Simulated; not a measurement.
Crystals of one space group, with the same sites and like axis ratios (R-3m), relaxed and computed with plane-wave PAW PBEsol.

```csv
crystal,a (Å),V (Å³/atom),ΔH_f (eV/atom),"spin order, net moment (μB/atom)"
NiRuN2,2.760,10.04,0.40,moments vanished
RuRhN2,(withheld),(withheld),(withheld),(withheld)
RuPtN2,2.801,10.85,0.30,moments vanished
PtRhN2,2.891,11.19,0.45,moments vanished
```

Task: Some entries are withheld; supply them.

Result: 
- RuRhN2, a (Å): 2.758
- RuRhN2, V (Å³/atom): 10.52
- RuRhN2, ΔH_f (eV/atom): 0.35
- RuRhN2, spin order, net moment (μB/atom): ferromagnetic; net 0.03

Spin orders computed, not proven ground states: RuRhN2, R-3m (Ru on 3b, Rh on 3a, N on 6c) ferromagnetic. Typed or built starts, not in the databases checked: NiRuN2, R-3m (Ru on 3b, Ni on 3a, N on 6c); RuRhN2, R-3m (Ru on 3b, Rh on 3a, N on 6c); RuPtN2, R-3m (Ru on 3b, Pt on 3a, N on 6c); PtRhN2, R-3m (Rh on 3b, Pt on 3a, N on 6c). Began spin-polarised and lost the moments: NiRuN2, R-3m (Ru on 3b, Ni on 3a, N on 6c); RuPtN2, R-3m (Ru on 3b, Pt on 3a, N on 6c); PtRhN2, R-3m (Rh on 3b, Pt on 3a, N on 6c). All cells were relaxed under the symmetry of their starts (and spin orders); stability against distortions was not tested throughout. Spin–orbit coupling is left out wherever it is not named.

Potentials: the later of the program's two PAW sets.

Formation energies count from the lowest solids of the elements computed at the same level, not from gases.
